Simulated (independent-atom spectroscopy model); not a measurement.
X-ray reflectivity of InP / AlN / Ir / MoSe₂ / Si

Simulated: specular X-ray reflectivity by Parratt recursion with Névot-Croce roughness and Henke factors; no beam divergence or background; θ is the grazing angle of incidence, not 2θ. Photon energy 6930.3 eV; layers from the top.

```csv
layer,density (g/cm³),thickness (nm),roughness of its top (nm)
InP,4.15,4.91,0.14
AlN,3.24,19,0.21
Ir,19.99,2.76,0.39
MoSe₂,6.24,4.67,0.26
Si,2.33,substrate,0.52
```

| θ (°) | log₁₀ R |
| --- | --- |
| 0.09 | -0.02 |
| 0.13 | -0.04 |
| 0.17 | -0.05 |
| 0.21 | -0.07 |
| 0.25 | -0.09 |
| 0.29 | -0.14 |
| 0.33 | -0.32 |
| 0.37 | -0.30 |
| 0.41 | -0.25 |
| 0.45 | -0.47 |
| 0.49 | -0.61 |
| 0.53 | -0.47 |
| 0.57 | -0.55 |
| 0.61 | -0.83 |
| 0.65 | -1.09 |
| 0.69 | -0.98 |
| 0.73 | -0.94 |
| 0.77 | -1.08 |
| 0.81 | -1.35 |
| 0.85 | -1.45 |
| 0.89 | -1.31 |
| 0.93 | -1.27 |
| 0.97 | -1.39 |
| 1.01 | -1.59 |
| 1.05 | -1.63 |
| 1.09 | -1.56 |
| 1.13 | -1.59 |
| 1.17 | -1.77 |
| 1.21 | -1.98 |
| 1.25 | -1.99 |
| 1.29 | -1.96 |
| 1.33 | -2.08 |
| 1.37 | -2.37 |
| 1.41 | -2.64 |
| 1.45 | -2.57 |
| 1.49 | -2.51 |
| 1.53 | -2.65 |
| 1.57 | -3.03 |
| 1.61 | -3.53 |
| 1.65 | -3.29 |
| 1.69 | -3.06 |
| 1.73 | -3.12 |
| 1.77 | -3.50 |
| 1.81 | -4.55 |
| 1.85 | -4.10 |
| 1.89 | -3.73 |
| 1.93 | -3.87 |
| 1.97 | -4.46 |
| 2.01 | -4.45 |
| 2.05 | -4.20 |
| 2.09 | -4.61 |
| 2.13 | -5.08 |
| 2.17 | -3.98 |
| 2.21 | -3.69 |
| 2.25 | -3.77 |
| 2.29 | -4.11 |
| 2.33 | -4.00 |
| 2.37 | -3.63 |
| 2.41 | -3.53 |
| 2.45 | -3.70 |

The reflectivity stays below one half from 0.45° on. Away from its ends the grid shows 12 minima deeper than 0.02 in log₁₀ R, and log₁₀ R is -3.7 at 2.45°.
